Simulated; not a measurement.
HgSe (zinc blende)

```
HgSe
1.0
    0.00000     3.12999     3.12999
    3.12999     0.00000     3.12999
    3.12999     3.12999     0.00000
Se Hg
1 1
Cartesian
  4.69499   4.69499   4.69499
  0.00000   0.00000   0.00000
```

The atoms are displaced by Q × the pattern below (from a DFPT mode at Γ, largest move 1; Q in Å), at fixed cell. It is one choice among 3 degenerate patterns.

```json
[
 {"atom": "Se1", "x": "0.000", "y": "0.000", "z": "-1.000"},
 {"atom": "Hg2", "x": "0.000", "y": "0.000", "z": "0.394"}
]
```

All values below come from PBE (plane waves to 420 eV, PAW, scalar-relativistic). k mesh 13×13×13 (Γ-centred), Fermi-Dirac smearing 0.05 eV. Energies are smeared free energies. Compression counts positive. With partly filled bands, energies and forces of such displacements shift with the k mesh and the smearing. At this level the bands of HgSe touch or barely overlap. HgSe was relaxed with its symmetry unable to fall. Spin-orbit coupling is left out, though Hg is heavy. The relaxed volume of HgSe is well above the measured one; the method has no dispersion term. ΔE is measured from the undisplaced structure.

```csv
Q (Å),P (GPa),−dE/dQ from forces (eV/Å),ΔE (meV/cell)
-0.180,0.9,0.843,[?]
-0.150,0.6,0.711,54
-0.120,0.4,0.575,35
-0.090,0.2,0.436,20
-0.060,0.1,0.293,9
-0.030,0.0,0.147,2
0.000,0.0,0.000,0
0.030,0.0,-0.147,2
0.060,0.1,-0.293,9
0.090,0.2,-0.436,20
0.120,0.4,-0.575,35
0.150,0.6,-0.711,54
0.180,0.9,-0.843,[?]
```

Problem. What belongs in the gaps?

Solution. 
- -0.180, ΔE (meV/cell): 78
- 0.180, ΔE (meV/cell): 78

(For displaced atoms, the force is minus the slope of the energy, and its curvature is a force constant, which sets phonon frequencies.)
